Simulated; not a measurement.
Input:

Mo in space group P6/mmm (No. 191; Mo on 1a, Mo on 2d), a = b = 4.622 Å, c = 2.534 Å, α = β = 90.00°, γ = 120.00°.

This is the PBEsol-relaxed structure.

**Question.** All from DFT-PBEsol with PAW potentials, unless another level is named. Give the highest zone-centre frequency.

**Answer.** 203 cm^-1.

**Question.** Next, the bulk modulus (Birch–Murnaghan fit)?

**Answer.** 255 GPa.

The start of the workflow was typed in or built on a structure type; neither database checked (COD, Materials Project) lists it. It is not the phase usual at ambient conditions (space group No. 229). The PBEsol relaxation kept the symmetry of its start. At this level the phase is dynamically unstable (imaginary phonons). No spin polarisation was allowed. As this level gives no gap, phonon frequencies hold no LO–TO term and depend on the k-mesh and smearing (Fermi–Dirac, 0.1 eV here). Axis ratios of metals converge slowly with the k-mesh, so a and c are less sure than the volume.

Potentials: the earlier of the program's two PAW sets. The files were generated under PBE; for other functionals the program regenerates the frozen cores, and for LDA and PBEsol the local potential too.
